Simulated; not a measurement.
RhI₃:
```
CELL_PARAMETERS angstrom
      6.82014     0.00000     0.00000
     -3.41007     5.90641     0.00000
      0.00000     0.00000    32.00000
ATOMIC_POSITIONS crystal
  I  0.64552 0.00000 0.54728
  I  0.35448 0.35448 0.54728
  I  0.00000 0.64552 0.54728
  Rh 0.66667 0.33333 0.50000
  Rh 0.33333 0.66667 0.50000
  I  0.35448 0.00000 0.45272
  I  0.64552 0.64552 0.45272
  I  0.00000 0.35448 0.45272
```
The layer is periodic in x and y and isolated along z.

Relaxed with r²SCAN+D4.

Q: Tabulate the total density of states from r²SCAN+D4 in a plane-wave PAW code.

A: States/eV per cell of 8 atoms, means over 0.25 eV bins, energy of the bin centre from the valence-band maximum.

```tsv
E (eV)	total
-7.85	0.00
-7.60	0.00
-7.35	0.00
-7.10	0.00
-6.85	0.00
-6.60	0.00
-6.35	0.00
-6.10	0.00
-5.85	0.00
-5.60	0.00
-5.35	0.00
-5.10	0.00
-4.85	6.00
-4.60	1.87
-4.35	7.12
-4.10	18.64
-3.85	13.62
-3.60	14.91
-3.35	5.69
-3.10	4.15
-2.85	10.22
-2.60	6.98
-2.35	5.60
-2.10	7.86
-1.85	10.19
-1.60	9.98
-1.35	11.77
-1.10	8.81
-0.85	9.25
-0.60	16.80
-0.35	12.61
-0.10	9.95
0.15	0.00
0.40	0.00
0.65	0.00
0.90	0.00
1.15	0.00
1.40	0.00
1.65	22.58
1.90	8.05
2.15	1.38
2.40	0.00
2.65	0.00
2.90	0.00
3.15	0.00
3.40	0.00
3.65	0.00
3.90	0.00
4.15	0.00
4.40	0.00
4.65	0.00
4.90	0.00
5.15	0.00
5.40	2.42
5.65	5.46
```

Space group P-31m (honeycomb of octahedra). The layer was cut from a bulk entry of the Materials Project (measured or hypothetical); whether that bulk phase is the ambient one, and whether the layer has been isolated, was not checked. Symmetry was held in the r²SCAN+D4 relaxation; whether a distortion lowers the energy is not shown. No spin polarisation was allowed. Scalar-relativistic: spin–orbit coupling is off unless named, which matters more the heavier the elements.

Potentials: the later of the program's two PAW sets.
